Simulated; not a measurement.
W:
```yaml
crystal:
  lattice:
    - [2.59325, 1.49721, 9.33369]
    - [-2.59325, 1.49721, 9.33369]
    - [0.00000, -2.99443, 9.33369]
  atoms:
    - { symbol: W, position: [0.08947, 0.08947, 0.58589] }
    - { symbol: W, position: [0.58589, 0.08947, 0.08947] }
    - { symbol: W, position: [0.08947, 0.58589, 0.08947] }
    - { symbol: W, position: [0.41411, 0.91053, 0.91053] }
    - { symbol: W, position: [0.91053, 0.91053, 0.41411] }
    - { symbol: W, position: [0.91053, 0.41411, 0.91053] }
    - { symbol: W, position: [0.16734, 0.16734, 0.16734] }
    - { symbol: W, position: [0.83266, 0.83266, 0.83266] }
    - { symbol: W, position: [0.00000, 0.00000, 0.00000] }
    - { symbol: W, position: [0.45448, 0.45448, 0.45448] }
    - { symbol: W, position: [0.54552, 0.54552, 0.54552] }
    - { symbol: W, position: [0.34730, 0.34730, 0.34730] }
    - { symbol: W, position: [0.65270, 0.65270, 0.65270] }
```

Relaxed with PBE. Special points in fractions of this cell's reciprocal vectors: Γ (0.000, 0.000, 0.000); T (0.500, 0.500, 0.500); H2 (0.816, 0.184, 0.500); H0 (0.500, -0.184, 0.184); L (0.500, 0.000, 0.000); S0 (0.342, -0.342, 0.000); S2 (0.658, 0.000, 0.342); F (0.500, 0.000, 0.500).

Problem. List the band energies nearest the Fermi level at these points for PBE in a plane-wave PAW code.

Solution. In eV from the Fermi level; about four levels below and three above (degenerate sets whole), none deeper than 8.9 eV; points with the same levels are listed once.

```csv
k,below,above
Γ,-0.20 -0.20 -0.01 -0.01,0.37 0.38 0.38
T,-0.03 -0.03 -0.01 -0.01,0.62 0.62 0.82 0.82
H2,-0.39 -0.25 -0.20 -0.13,0.05 0.34 0.35
L,-1.01 -0.79 -0.56 -0.18,0.05 0.15 0.35
S0,-0.39 -0.29 -0.20 -0.03,0.05 0.27 0.30
F,-0.52 -0.50 -0.32 -0.14,0.22 0.67 0.70
```

Space group R-3m. The start of the workflow was typed in or built on a structure type; neither database checked (COD, Materials Project) lists it. It is not the phase usual at ambient conditions (space group No. 229). The PBE relaxation kept the symmetry of its start; its stability against distortions is not shown here. No spin polarisation was allowed. Scalar-relativistic: spin–orbit coupling is off unless named, which matters more the heavier the elements.

Potentials: the later of the program's two PAW sets.
